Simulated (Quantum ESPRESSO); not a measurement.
K₂LiAlF₆, space group I4/mmm (No. 139):

```xyz
10
Lattice="0.0000 4.0093 3.9494 4.0093 0.0000 3.9494 4.0093 4.0093 0.0000" Properties=species:S:1:pos:R:3 pbc="T T T"
K      6.0139     6.0139     5.9242
K      2.0046     2.0046     1.9747
Li     4.0093     4.0093     3.9494
Al     0.0000     0.0000     0.0000
F      1.8462     4.0093     3.9494
F      6.1724     4.0093     3.9494
F      4.0093     1.8462     3.9494
F      4.0093     6.1724     3.9494
F      4.0093     4.0093     1.8454
F      4.0093     4.0093     6.0535
```
The cell was made here from a computed Materials Project entry: strained by -1 % along the cube axis and by +0.5 % across it, atoms relaxed (PBE without dispersion, pw.x of a modified build of Quantum ESPRESSO, symmetry kept). The parent is K2LiAlF6 in Fm-3m; whether this form has been observed was not checked. Stability against distortions was not tested.

| site | Wyckoff letter | site symmetry |
|---|---|---|
| K | d | -4m2 |
| Li | b | 4/mmm |
| Al | a | 4/mmm |
| F1 | h | m2m |
| F2 | e | 4mm |

Cores are frozen. Against all-electron runs on small test molecules, this scheme's |Vzz| missed by −6 to +4 % (−29 % in KF) on F.

Task: Where does symmetry force the field gradient to vanish or to be axial, and what does the PAW reconstruction of the field gradient on a scalar-relativistic PBE ground state (Quantum ESPRESSO, JTH datasets) give?

Result: 
```csv
site,by symmetry,Vzz (a.u.),η_Q
K,"axial, η = 0 (an axis of order 3 or more)",under 0.02,–
Li,"axial, η = 0 (an axis of order 3 or more)",under 0.02,–
Al,"axial, η = 0 (an axis of order 3 or more)",under 0.02,–
F1,η is free,0.761,0.02
F2,"axial, η = 0 (an axis of order 3 or more)",0.768,0.00
```
